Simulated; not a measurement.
Co2Ge in space group Pnma (No. 62; Co on 4c, Co on 4c, Ge on 4c), plane-wave PAW r²SCAN, all energies at zero smearing, with the estimated change up to a 700 eV cutoff added, with one set of potentials and settings (totals compare only within such a set). Cell of 12 atoms (8 Co, 4 Ge): -58263.951 eV.

| element | reference phase | E (eV/atom) |
|---|---|---|
| Co | Fm-3m, 1 atoms in the cell, spin-polarised | -5131.5584 |
| Ge | Fd-3m, 2 atoms in the cell | -4302.9041 |

Formation energy per atom, worked out: (-58263.951 − 8×(-5131.5584) − 4×(-4302.9041))/12 = 0.011 eV/atom (1 kJ per mol of atoms), at 0 K, without zero-point energy or fitted corrections.

The workflow started from a Materials Project entry (that database holds measured and hypothetical structures alike); the Crystallography Open Database copy checked does not list it. Its standing as an ambient phase is unchecked. Symmetry was held in the r²SCAN relaxation; whether a distortion lowers the energy is not shown. The final state is ferromagnetic, chosen from 2 collinear starts compared on coarse meshes (ties went to the first, and starts can fall back to one state), not a proven ground state. Other orbital occupations within this spin state were not tried. The references are the lowest solids computed at this level, not always the standard phases.

Potentials: the later of the program's two PAW sets.
